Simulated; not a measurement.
Pt:
```yaml
crystal:
  lattice:
    - [4.18003, 0.00000, 0.00000]
    - [-2.09001, 3.62001, 0.00000]
    - [0.00000, 0.00000, 26.00000]
  atoms:
    - { symbol: Pt, position: [0.33333, 0.66667, 0.50000] }
    - { symbol: Pt, position: [0.66667, 0.33333, 0.50000] }
```
The run is spin-polarised; directions of the spins, atom by atom: ↑ ↑.
The layer is periodic in x and y and isolated along z.

Relaxed with r²SCAN+D4. Special points in fractions of this cell's reciprocal vectors: Γ (0.000, 0.000, 0.000); M (0.500, 0.000, 0.000); K (0.333, 0.333, 0.000).

Task: List the band energies nearest the Fermi level at these points for r²SCAN+D4 (plane waves, PAW).

Result: In eV from the Fermi level; about four levels below and three above (degenerate sets whole), none deeper than 8.9 eV; … stands for higher levels left out; points with the same levels are listed once.

| k | below | above |
|---|---|---|
| Γ ↑ | -2.46 -0.96 -0.96 -0.48 | 2.50 … |
| M ↑ | -1.29 -0.44 -0.33 -0.13 | 1.74 … |
| K ↑ | -2.63 -2.63 -1.37 -1.37 -0.22 | 0.59 0.59 1.41 |
| Γ ↓ | -2.51 -2.51 -2.29 -0.25 | 0.06 0.06 2.49 |
| M ↓ | -1.42 -1.09 -0.94 -0.20 | 0.43 0.62 2.26 |
| K ↓ | -1.79 -1.79 -1.15 -1.15 | 0.85 0.92 0.92 |

Space group P6/mmm (flat honeycomb-type). The layer was typed in or built on a layer type; whether it exists free-standing was not checked. It is flat by the symmetry kept. The cell was relaxed with r²SCAN+D4 under the symmetry of its start; its stability against distortions is not shown here. The final state is ferromagnetic; a start with antiparallel moments lost them and ended higher in energy. It is not a proven ground state. Other orbital occupations within this spin state were not tried. The pairwise dispersion correction was not fitted to metals. Scalar-relativistic: spin–orbit coupling is off unless named, which matters more the heavier the elements.

Potentials: the later of the program's two PAW sets.
